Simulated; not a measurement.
How the vibrations of Y₂C change with volume

Method: DFT PBEsol, scalar-relativistic, plane waves, PAW. Settings: 420 eV plane-wave cutoff, Γ-centred 12×12×12 mesh, Fermi-Dirac smearing of 0.15 eV. No spin polarisation. Phonons by linear response, acoustic sum rule imposed.

The cell, relaxed at this level:
```
Y C
1.0
     1.78417    1.03009    6.07383
    -1.78417    1.03009    6.07383
     0.00000   -2.06019    6.07383
Y C
2 1
Direct
  0.26025 0.26025 0.26025
  0.73975 0.73975 0.73975
  0.00000 0.00000 0.00000
```

In a metal, frequencies depend on the k mesh and the smearing, soft modes most.

Cells at 0.98 and 1.02 times the equilibrium volume were relaxed in shape and atoms as far as symmetry leaves them free; γ = −d ln ν / d ln V, modes matched by rank.

Q: Give the optical frequencies at Γ (cm⁻¹) at the three volumes and the mode Grüneisen parameters.

A:
```tsv
0.98 V	V	1.02 V	γ	degeneracy
139	137	135	0.67	2
229	225	221	0.96	1
356	351	346	0.71	2
408	401	394	0.86	1
```

Q: What pressures hold the two strained cells, and what bulk modulus follows?

A: 1.26 GPa at 0.98 V and -1.13 GPa at 1.02 V, so B = −dP/d ln V ≈ 60 GPa.

Wall times, where recorded: PBEsol fixed-volume relaxation (2 runs, 3 atoms), 53 to 54 s each; PBEsol cell relaxation (3 atoms), 80 s; PBEsol phonon run (3 runs), 5.7 to 6 min each. They ran on one thread of Arm Neoverse V2. This isn't a like-for-like benchmark. The hosts were shared, and the program was a development build.
